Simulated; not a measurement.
Unnamed-code input:

Unnamed-code input:
```yaml
crystal:
  lattice:
    - [0.0, 4.5525499589, 4.5525499589]
    - [4.5525499589, 0.0, 4.5525499589]
    - [4.5525499589, 4.5525499589, 0.0]
  atoms:
    - { symbol: Rb, position: [0.75, 0.75, 0.75] }
    - { symbol: Rb, position: [0.25, 0.25, 0.25] }
    - { symbol: Y, position: [0.5, 0.5, 0.5] }
    - { symbol: Ag, position: [0.0, 0.0, 0.0] }
    - { symbol: F, position: [0.7365418287, 0.2634581713, 0.2634581713] }
    - { symbol: F, position: [0.2634581713, 0.7365418287, 0.7365418287] }
    - { symbol: F, position: [0.2634581713, 0.7365418287, 0.2634581713] }
    - { symbol: F, position: [0.7365418287, 0.2634581713, 0.7365418287] }
    - { symbol: F, position: [0.2634581713, 0.2634581713, 0.7365418287] }
    - { symbol: F, position: [0.7365418287, 0.7365418287, 0.2634581713] }
kpoints:
  mp_grid: { grid: [5, 5, 5] }
  band_path:
    path:
      - [[0.0, 0.0, 0.0], [0.5, 0.0, 0.5], [0.625, 0.25, 0.625]]  # Γ-X-U
      - [[0.375, 0.375, 0.75], [0.0, 0.0, 0.0], [0.5, 0.5, 0.5], [0.5, 0.25, 0.75], [0.5, 0.0, 0.5]]  # K-Γ-L-W-X
      - [VBM, CBM]
    npoints: 18
hamiltonian:
  xc: r2scan
  pseudopotentials: { kind: paw }
scf:
  n_extra_bands: 20
  convergence: { dr2_threshold: 0.0000000001 }
  occupations: { method: fixed }
checkpoint: { write: static.run }
output:
  forces: true
  stress: true
  eigenvalues: true
  cutoff_correction: 700 eV
  dos:
    e_range: [-15.0, 12.0]
    de: 0.05
    nscf_kmesh: { grid: [8, 8, 8] }
    projected: { site_lists: { cell: [Ag, F, Rb, Y] } }
```

Output (shortened):

```
Pseudopotentials: kind: paw
Pseudopotential: Rb, paw, valence charge 9
Pseudopotential: Y, paw, valence charge 11
Pseudopotential: Ag, paw, valence charge 19
Pseudopotential: F, paw, valence charge 7
Functional definition: r2SCAN
Crystal: 10 atoms, lattice volume = 188.710 Å³
Basis set: ecut = 500 eV, 4813 PW (Γ), exchange–correlation on 192×192×192 points (64 copies of the dense FFT grid, shifted against one another)
Bands: 65, of which v1, the nominal top of the filled ones, is band 45 counted from 1 (44 counted from 0)
Symmetry: 48 space group operations
Space group: Fm-3m (ITA 225), of the structure as read, at distance tolerance 5.7e-5 Å
k-points: 10 of 125
PAW frozen core: Rb, regenerated for the run's functional
PAW frozen core: Y, regenerated for the run's functional
PAW frozen core: Ag, regenerated for the run's functional
PAW frozen core: F, regenerated for the run's functional
Initial wavefunctions: pseudopotential atomic-orbital guess
Eigensolver: davidson
Functional: x = r2scan, c = r2scan; τ floored in thin density (d = 2e-4 eV/Å³)
SCF iter   1: F=—  HF=-22892.448253 eV  |F-HF|=—  |Δ(HF+E_count)|=         —  Δρ=8.95e-3  dr2=1.46e-1  dr2_τ=2.00e-1  ethr=1.77e-3  ⟨swp⟩=4.7  Hψ=2152  notcnv=0  defer=160
all-band conjugate gradients solve this SCF's bands
preconditioner: auto → Resta (q_TF=auto, 2.412 Å⁻¹)
SCF iter   2: F=—  HF=-22892.592996 eV  |F-HF|=—  |Δ(HF+E_count)|=   1.45e-1  Δρ=4.08e-3  dr2=1.25e-2  dr2_τ=3.73e-3  ethr=1.62e-4  ⟨swp⟩=2.5  Hψ=1195  notcnv=0  defer=157
SCF iter   3: F=—  HF=-22892.592538 eV  |F-HF|=—  |Δ(HF+E_count)|=   4.58e-4  Δρ=1.68e-3  dr2=3.00e-3  dr2_τ=4.27e-4  ethr=1.38e-5  ⟨swp⟩=3.3  Hψ=952  notcnv=0  defer=177
SCF iter   4: F=—  HF=-22892.592027 eV  |F-HF|=—  |Δ(HF+E_count)|=   5.11e-4  Δρ=3.04e-4  dr2=1.12e-4  dr2_τ=1.61e-5  ethr=3.34e-6  ⟨swp⟩=2.0  Hψ=860  notcnv=0  defer=177
SCF iter   5: F=—  HF=-22892.592037 eV  |F-HF|=—  |Δ(HF+E_count)|=   1.03e-5  Δρ=1.02e-4  dr2=1.66e-5  dr2_τ=2.10e-6  ethr=1.24e-7  ⟨swp⟩=2.0  Hψ=957  notcnv=0  defer=171
SCF iter   6: F=—  HF=-22892.592036 eV  |F-HF|=—  |Δ(HF+E_count)|=   1.17e-6  Δρ=2.35e-5  dr2=1.07e-6  dr2_τ=1.54e-7  ethr=1.84e-8  ⟨swp⟩=2.0  Hψ=967  notcnv=0  defer=135
SCF iter   7: F=—  HF=-22892.591840 eV  |F-HF|=—  |Δ(HF+E_count)|=   1.96e-4  Δρ=1.12e-5  dr2=2.03e-7  dr2_τ=2.41e-8  ethr=1.19e-9  ⟨swp⟩=2.0  Hψ=916  notcnv=0  defer=133
SCF iter   8: F=—  HF=-22892.591840 eV  |F-HF|=—  |Δ(HF+E_count)|=   1.72e-8  Δρ=2.24e-6  dr2=9.21e-9  dr2_τ=4.12e-10  ethr=2.25e-10  ⟨swp⟩=2.2  Hψ=775  notcnv=0  defer=133
SCF iter  10: F=-22892.591840 eV  HF=-22892.591840 eV  |F-HF|=3.64e-12  |Δ(HF+E_count)|=  3.27e-11  Δρ=2.89e-8  dr2=1.66e-12  dr2_τ=4.30e-13  ethr=1.00e-12  ⟨swp⟩=13.5  Hψ=4121  notcnv=0
SCF 1 converged in 10 iterations: F = -22892.591840 eV  dr2 = 1.66e-12
NSCF: frozen V_eff on 16 k-points
NSCF: frozen V_eff on 16 k-points
NSCF: frozen V_eff on 16 k-points
NSCF: frozen V_eff on 16 k-points
NSCF: frozen V_eff on 2 k-points
NSCF: frozen V_eff on 5 k-points
NSCF: frozen V_eff on 5 k-points
NSCF: frozen V_eff on 2 k-points
NSCF: frozen V_eff on 2 k-points
NSCF: frozen V_eff on 129 k-points
NSCF: frozen V_eff on 29 k-points
SCF converged after 10 iterations
Free energy (F): -22892.591840 eV
Harris-Foulkes:  -22892.591840 eV  (|F-HF|=3.64e-12)
Internal energy: -22892.591840 eV  (E = F + TS)
E sigma→0 (E₀):  -22892.591840 eV
Estimated correction to a cutoff of 700 eV: -0.045319 eV
Fermi energy:    4.717317 eV
--- Per-component energies (eV) ---
  E_band       = -949.518220
  E_kinetic    = 2472.773285
  E_local      = -9292.417189  (includes V_loc(G=0)·N_el)
  E_nonlocal   = 916.636599
  E_hartree    = 3658.354003
  E_xc         = -1073.674432
  E_vxc        = -1488.596570  (∫ρ·V_xc dr)
  E_paw        = -13255.939248  (= ΣΔE_a)
  E_vpaw       = -974.778312  (= ΣTr[D̂ρ^β])
  E_aug_tail   = 0.006130  (compensation charges beyond the density's cutoff)
  E_vtau       = 100.149879  (kinetic-family band-sum trace: ∫τ·v_τ [+ j·A + Jᵃ·Aᵃ] dr)
  E_ewald      = -6317.185520
  E_core_change = -1.145468  (= ΣΔE_core)
  E_smearing   =  0.000000  (= −TS)
  E_closure    = 0.000000  (closes the sum)
  Σ components = -22892.591840   (vs F -22892.591840, Δ=0.00e0)
  [band-id]    e_kinetic+e_local+e_nonlocal+2·e_hartree+e_vxc+e_vpaw+e_augmentation_tail+e_vtau = -949.518172   (vs E_band -949.518220, Δ=4.78e-5)
--- Forces (eV/Å), atoms counted from 1 ---
  atom   1  Rb     0.00000000     0.00000000     0.00000000
  atom   2  Rb     0.00000000     0.00000000     0.00000000
  atom   3  Y      0.00000000     0.00000000     0.00000000
  atom   4  Ag     0.00000000     0.00000000     0.00000000
  atom   5  F      0.00318556     0.00000000     0.00000000
  atom   6  F     -0.00318556     0.00000000     0.00000000
  atom   7  F      0.00000000     0.00318556     0.00000000
  atom   8  F      0.00000000    -0.00318556     0.00000000
  atom   9  F      0.00000000     0.00000000     0.00318556
  atom  10  F      0.00000000     0.00000000    -0.00318556
  max |Σ_I F_I| component: 2.60e-18 eV/Å
--- Stress (GPa, compression-positive) ---
       -0.005232       0.000000       0.000000
        0.000000      -0.005232       0.000000
        0.000000       0.000000      -0.005232
  P = ⅓ Tr σ = -0.0052 GPa (-0.052 kbar)
  The stress holds the Pulay correction. Without it, at fixed plane waves, as pw.x and ABINIT print it: P = -0.0997 GPa
  The stress includes an estimate of the error left by incomplete SCF convergence (largest component  0.0000 GPa …
--- Band table (eV; the first three rows and the last of 10) ---
  k-point 0: bands = ["-86.0889", "-48.8049", "-48.8049", "-48.8049", "-37.2177", "-21.9636", "-21.9367", "-19.4554", "-19.4554", "-19.4554", "-18.7784", "-18.7457", "-18.7457", "-15.7535", "-15.7535", "-15.7535", "-5.6019", "-5.6019", "-5.6019", "-5.4636", "-5.4636", "-5.4636", "-0.3819", "-0.2867", "-0.2867", "0.3137", "0.3137", "0.3137", "0.7556", "0.7556", "0.7556", "1.1498", "1.1498", "1.1498", "1.3119", "1.3119", "1.3119", "1.5393", "1.5393", "1.5393", "3.7634", "3.7634", "3.7634", "4.4973", "4.4973", "8.0714", "10.9918", "10.9918", "10.9918", "11.4303", "11.4303", "11.7577", "11.7577", "11.7577", "12.7117", "14.3419", "14.6301", "14.6301", "14.6301", "15.1336", "15.1336", "15.6308", "15.6308", "15.7080", "15.7080"]
  k-point 1: bands = ["-86.0889", "-48.8049", "-48.8049", "-48.8049", "-37.2177", "-21.9606", "-21.9385", "-19.4664", "-19.4537", "-19.4537", "-18.7659", "-18.7487", "-18.7487", "-15.7605", "-15.7521", "-15.7521", "-5.5822", "-5.5822", "-5.5628", "-5.4701", "-5.4701", "-5.4541", "-0.2725", "-0.2236", "-0.2236", "0.2847", "0.3529", "0.3529", "0.6540", "0.7278", "0.7278", "1.0623", "1.0623", "1.1234", "1.1786", "1.2253", "1.2253", "1.4922", "1.4922", "1.5082", "3.7837", "3.7866", "3.7866", "4.5836", "4.5836", "8.4502", "10.9285", "10.9780", "10.9780", "11.5048", "11.6036", "11.6036", "12.0262", "12.0262", "13.1431", "13.8614", "14.2971", "14.2971", "14.5427", "14.7688", "14.7688", "15.0810", "15.0810", "15.8189", "16.4805"]
  k-point 2: bands = ["-86.0889", "-48.8049", "-48.8049", "-48.8049", "-37.2177", "-21.9529", "-21.9442", "-19.4836", "-19.4510", "-19.4510", "-18.7535", "-18.7535", "-18.7464", "-15.7720", "-15.7497", "-15.7497", "-5.5372", "-5.5372", "-5.4937", "-5.4937", "-5.4882", "-5.4484", "-0.0925", "-0.0925", "-0.0286", "0.3010", "0.4555", "0.4555", "0.4605", "0.6279", "0.6279", "0.7281", "0.8582", "0.8582", "1.1685", "1.1685", "1.2429", "1.3924", "1.3924", "1.4402", "3.8159", "3.8217", "3.8217", "4.7172", "4.7172", "9.3094", "10.7436", "10.9651", "10.9651", "11.0567", "12.0140", "12.0140", "12.5369", "12.5369", "12.9490", "13.7212", "13.7212", "13.7887", "14.0252", "14.0252", "14.6663", "15.0767", "15.0767", "16.4070", "16.8872"]
  k-point 9: bands = ["-86.0889", "-48.8049", "-48.8049", "-48.8049", "-37.2177", "-21.9503", "-21.9454", "-19.4686", "-19.4560", "-19.4524", "-18.7802", "-18.7516", "-18.7399", "-15.7603", "-15.7524", "-15.7506", "-5.5431", "-5.5211", "-5.5160", "-5.4763", "-5.4332", "-5.4292", "-0.4469", "-0.1887", "-0.0039", "0.1867", "0.3535", "0.5363", "0.5662", "0.7757", "0.8039", "0.8793", "0.9577", "1.0281", "1.0752", "1.1003", "1.1394", "1.2360", "1.3550", "1.4550", "3.8072", "3.8341", "3.8541", "4.5600", "4.6660", "9.5459", "10.9444", "11.0449", "11.0823", "11.0845", "11.6527", "12.1353", "12.3663", "12.8228", "12.9232", "13.5624", "13.8928", "14.2603", "14.2721", "14.6871", "14.8200", "15.0867", "15.2368", "15.5785", "15.8978"]
  band table: 65 of 65 bands, residual norms ≤ 1.0e-3 eV
```

Cost: roughly 2.8 core-minutes on shared cores.

The workflow started from a Materials Project entry (that database holds measured and hypothetical structures alike); the Crystallography Open Database copy checked does not list it. Whether it is the stable phase at ambient conditions was not checked. Symmetry was held in the r²SCAN relaxation; whether a distortion lowers the energy is not shown. The run is not spin-polarised. Spin–orbit coupling is left out wherever it is not named.

Potentials: the later of the program's two PAW sets.

The unnamed code is a plane-wave DFT program.
